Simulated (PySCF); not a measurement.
## Data sheet of C2H6O2Si2 (SMILES O=C1C[SiH2]O[SiH2]1)

```tsv
quantity	value	level	conditions
dipole moment	1.86 D	PBE/def2-TZVP, PySCF	[1]
dipole moment	1.98 D	PBE0/def2-TZVP, PySCF	[1]
highest occupied level	-5.44 eV	PBE/def2-TZVP, PySCF	[1]
highest occupied level	-6.85 eV	PBE0/def2-TZVP, PySCF	[1]
mean static polarisability	78.5 bohr³	PBE/def2-TZVP, PySCF	[1]
mean static polarisability	74.9 bohr³	PBE0/def2-TZVP, PySCF	[1]
orbital gap	2.85 eV	PBE/def2-TZVP, PySCF	[1]
orbital gap	5.34 eV	PBE0/def2-TZVP, PySCF	[1]
```

[1] gas phase, geometry PBE0-D3(BJ)/def2-SVP.

Levels differ between rows, so values are not all on one footing.
